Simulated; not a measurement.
Consider the following.

CaO:
Space group P6₃/mmc (No. 194); a = b = 3.984 Å, c = 4.771 Å, α = β = 90.00°, γ = 120.00°

```
atom  site  symmetry       x       y       z
----  ----  --------  ------  ------  ------
Ca      2d      -6m2  0.6667  0.3333  0.2500
O       2c      -6m2  0.3333  0.6667  0.2500
```

This is the HSE06-relaxed structure.

**Question.** All from DFT-HSE06 with PAW potentials, unless another level is named. Give the band gap.

**Answer.** 4.57 eV (direct).

**Question.** Next, the valence-band maximum?

**Answer.** at Γ.

Space group P6_3/mmc. The workflow started from a Materials Project entry (that database holds measured and hypothetical structures alike); the Crystallography Open Database copy checked does not list it. It is not the phase usual at ambient conditions (space group No. 225). Symmetry was held in the HSE06 relaxation; its stability against distortions is not shown here. The hybrid was solved on a coarse mesh, the path and, where they were found, the r²SCAN edge points; its band edges are the extreme levels among these.

Potentials: the later of the program's two PAW sets.
